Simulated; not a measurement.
CaTiO$_{3}$ (cubic perovskite)

```
CaTiO3
1.0
    3.88239     0.00000     0.00000
    0.00000     3.88239     0.00000
    0.00000     0.00000     3.88239
Ca Ti O
1 1 3
Cartesian
  0.00000   0.00000   0.00000
  1.94120   1.94120   1.94120
  0.00000   1.94120   1.94120
  1.94120   1.94120   0.00000
  1.94120   0.00000   1.94120
```

In this cell atom 5 (O, nearest neighbour Ti at 1.941 Å; its periodic images, 3.9 Å or more away, move with it) is moved by u·(0.707, 0.707, 0.000) + v·(0.000, 0.000, 1.000); the rest is frozen.

Level of theory: PBE (plane waves to 420 eV, PAW, scalar-relativistic). k mesh 7×7×7 (Γ-centred), Fermi-Dirac smearing 0.05 eV. Stress and pressure are positive under compression. Points where atoms come too close for the PAW data are left out (x in tables, blank in figures). CaTiO3 is run without spin polarisation. CaTiO3 was relaxed with its symmetry unable to fall. The PAW data are the program's earlier set. This is a high-temperature form of CaTiO3.

Q: What P (GPa) does the calculation give at all points of the grid u = -0.640, -0.320, 0.000, 0.320, 0.640 by v = -0.640, -0.320, 0.000, 0.320, 0.640?

A: P (GPa), with u across and v down:

```tsv
v \ u	-0.640	-0.320	0.000	0.320	0.640
-0.640	x	4.6	0.3	4.6	x
-0.320	x	4.5	-0.4	4.5	x
0.000	x	5.1	0.0	5.1	x
0.320	x	4.5	-0.4	4.5	x
0.640	x	4.6	0.3	4.6	x
```

(For displaced atoms, the force is minus the slope of the energy, and its curvature is a force constant, which sets phonon frequencies.)
